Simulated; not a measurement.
InP in space group P6_3mc (No. 186; In on 2b, P on 2b, In on 2a, P on 2a) under volume change, plane-wave PAW PBEsol, shape and atoms relaxed at each volume.

```
V (Å³/atom)  E − E(relaxed) (meV/atom)  P (GPa)  gap on the k-mesh (eV)
-----------  -------------------------  -------  ----------------------
23.097                            51.0     7.81                    1.10
23.859                               ?        ?                       ?
24.620                             5.0     2.18                    0.77
25.382                             0.0     0.00                    0.60
26.143                             4.5    -1.84                    0.44
26.904                            17.0    -3.39                    0.28
27.666                               ?        ?                       ?
```

Problem. Some entries are withheld; supply them.

Solution. 
- 23.859, E − E(relaxed) (meV/atom): 21.4
- 23.859, P (GPa): 4.76
- 23.859, gap on the k-mesh (eV): 0.93
- 27.666, E − E(relaxed) (meV/atom): 36.4
- 27.666, P (GPa): -4.70
- 27.666, gap on the k-mesh (eV): 0.14

Problem. What does a third-order Birch–Murnaghan fit give for V₀, B₀ and B′?

Solution. V₀ = 25.38 Å³/atom, B₀ = 66.6 GPa, B′ = 4.6.

Problem. How does the gap respond to pressure near equilibrium?

Solution. dE_g/d ln V ≈ -5.4 eV, so dE_g/dP = −(dE_g/d ln V)/B₀ ≈ 81 meV/GPa (for the gap sampled on this mesh).

The start of the workflow was typed in or built on a structure type; the Crystallography Open Database copy checked does not list it. It is not the phase usual at ambient conditions (space group No. 216). The PBEsol relaxation kept the symmetry of its start; its stability against distortions is not shown here. Scalar-relativistic: spin–orbit coupling is off unless named, which matters more the heavier the elements.

Potentials: the earlier of the program's two PAW sets. The files were generated under PBE; for other functionals the program regenerates the frozen cores, and for LDA and PBEsol the local potential too.
